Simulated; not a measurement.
Geometry optimisation: input, command and trajectory.

```yaml
crystal:
  lattice:
    - [3.2444641637, 0.0, 0.0]
    - [0.0, 3.2444641637, 0.0]
    - [0.0, 0.0, 8.7134439327]
  atoms:
    - { symbol: Sc, position: [0.0, 0.5, 0.6320859262] }
    - { symbol: Sc, position: [0.5, 0.0, 0.3679140738] }
    - { symbol: In, position: [0.0, 0.5, 0.1287222655] }
    - { symbol: In, position: [0.5, 0.0, 0.8712777345] }
basis:
  ecutwfc: 420
kpoints:
  mp_grid: { grid: [14, 14, 6] }
hamiltonian:
  xc: pbesol
scf:
  occupations: { method: gaussian, width: 0.1 }
output:
  forces: true
  stress: true
  eigenvalues: true
relax:
  adjacent_minimum: "off"
  f_tol: 0.01
  max_steps: 60
  cell: { stress_tol: 0.1 }
```

```bash
dft run input.yaml --threads 1 --pin off --max-ram 2560MiB --backend cpu --events-out ev --progress --plain --runs-dir out
```

The calculation used DFT PBEsol, scalar-relativistic, plane waves, PAW.

Of 6 frames 5 are shown, positions in Å and forces in eV/Å; the SCF threshold varies from step to step. Steps run on the plane waves of an earlier cell, with a Pulay correction in the pressure. The basis is chosen afresh for the last frame, the zero of the energies, and at times for earlier ones too; energy and pressure can step there, also at an unchanged geometry. Where two frames share a geometry here, they differ by under 2 meV/atom and 0.3 GPa. The mark taken_back stands on steps that the optimiser undid.

```xyz
4
Lattice="3.2445 0.0000 0.0000 0.0000 3.2445 0.0000 0.0000 0.0000 8.7134" Properties=species:S:1:pos:R:3:forces:R:3 pbc="T T T" step=1 free_energy_over_end_meV_per_atom=11.09 pressure_GPa=-0.03
Sc    0.0000    1.6222    5.5076    0.0000    0.0000   -0.0831
Sc    1.6222    0.0000    3.2058    0.0000    0.0000    0.0831
In    0.0000    1.6222    1.1216    0.0000    0.0000   -0.0468
In    1.6222    0.0000    7.5918    0.0000    0.0000    0.0468
4
Lattice="3.2732 0.0000 0.0000 0.0000 3.2732 0.0000 0.0000 0.0000 8.5437" Properties=species:S:1:pos:R:3:forces:R:3 pbc="T T T" step=2 free_energy_over_end_meV_per_atom=5.99 pressure_GPa=0.10
Sc    0.0000    1.6366    5.3816    0.0000    0.0000    0.0413
Sc    1.6366    0.0000    3.1621    0.0000    0.0000   -0.0413
In    0.0000    1.6366    1.0953    0.0000    0.0000   -0.0175
In    1.6366    0.0000    7.4484    0.0000    0.0000    0.0175
4
Lattice="3.3608 0.0000 0.0000 0.0000 3.3608 0.0000 0.0000 0.0000 8.1180" Properties=species:S:1:pos:R:3:forces:R:3 pbc="T T T" step=3 free_energy_over_end_meV_per_atom=0.76 pressure_GPa=0.04
Sc    0.0000    1.6804    5.1316    0.0000    0.0000   -0.0669
Sc    1.6804    0.0000    2.9864    0.0000    0.0000    0.0669
In    0.0000    1.6804    1.0091    0.0000    0.0000    0.0707
In    1.6804    0.0000    7.1089    0.0000    0.0000   -0.0707
4
Lattice="3.3737 0.0000 0.0000 0.0000 3.3737 0.0000 0.0000 0.0000 8.1538" Properties=species:S:1:pos:R:3:forces:R:3 pbc="T T T" step=4 free_energy_over_end_meV_per_atom=3.58 pressure_GPa=-0.69 taken_back
Sc    0.0000    1.6868    5.1221    0.0000    0.0000    0.0414
Sc    1.6868    0.0000    3.0317    0.0000    0.0000   -0.0414
In    0.0000    1.6868    1.0768    0.0000    0.0000   -0.2058
In    1.6868    0.0000    7.0770    0.0000    0.0000    0.2058
4
Lattice="3.3463 0.0000 0.0000 0.0000 3.3463 0.0000 0.0000 0.0000 8.1888" Properties=species:S:1:pos:R:3:forces:R:3 pbc="T T T" step=6 free_energy_over_end_meV_per_atom=0.00 pressure_GPa=0.00
Sc    0.0000    1.6731    5.1624    0.0000    0.0000    0.0064
Sc    1.6731    0.0000    3.0264    0.0000    0.0000   -0.0064
In    0.0000    1.6731    1.0371    0.0000    0.0000   -0.0064
In    1.6731    0.0000    7.1517    0.0000    0.0000    0.0064
```

The run took 91 s on 1 thread of Intel(R) Xeon(R) Platinum 8488C (Sapphire Rapids), with other jobs on the host, peak memory 0.64 GiB.